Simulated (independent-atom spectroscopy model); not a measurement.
**X-ray reflectivity of Ru / Si**

Model calculation of the specular X-ray reflectivity by Parratt recursion with Névot-Croce roughness and Henke factors; no beam divergence or background; θ is the grazing angle of incidence, not 2θ. Photon energy 6930.3 eV; layers from the top.

| layer | density (g/cm³) | thickness (nm) | roughness of its top (nm) |
| --- | --- | --- | --- |
| Ru | 11.5 | 5.68 | 0.54 |
| Si | 2.33 | substrate | 0.74 |

(θ (°), log₁₀ R): (0.100, -0.02), (0.150, -0.03), (0.200, -0.04), (0.250, -0.06), (0.300, -0.11), (0.350, -0.16), (0.400, -0.23), (0.450, -0.30), (0.500, -0.40), (0.550, -0.51), (0.600, -0.64), (0.650, -0.80), (0.700, -0.98), (0.750, -1.20), (0.800, -1.44), (0.850, -1.72), (0.900, -2.05), (0.950, -2.44), (1.000, -2.90), (1.050, -3.23), (1.100, -3.13), (1.150, -2.94), (1.200, -2.81), (1.250, -2.75), (1.300, -2.73), (1.350, -2.75), (1.400, -2.81), (1.450, -2.89), (1.500, -3.00), (1.550, -3.13), (1.600, -3.29), (1.650, -3.48), (1.700, -3.69), (1.750, -3.92), (1.800, -4.16), (1.850, -4.35), (1.900, -4.44), (1.950, -4.43), (2.000, -4.39), (2.050, -4.34), (2.100, -4.32), (2.150, -4.33), (2.200, -4.36), (2.250, -4.41), (2.300, -4.48), (2.350, -4.57), (2.400, -4.68), (2.450, -4.81), (2.500, -4.95), (2.550, -5.10)

The reflectivity stays below one half from 0.45° on. Away from its ends the grid shows 2 minima deeper than 0.02 in log₁₀ R, and log₁₀ R is -5.1 at 2.55°.
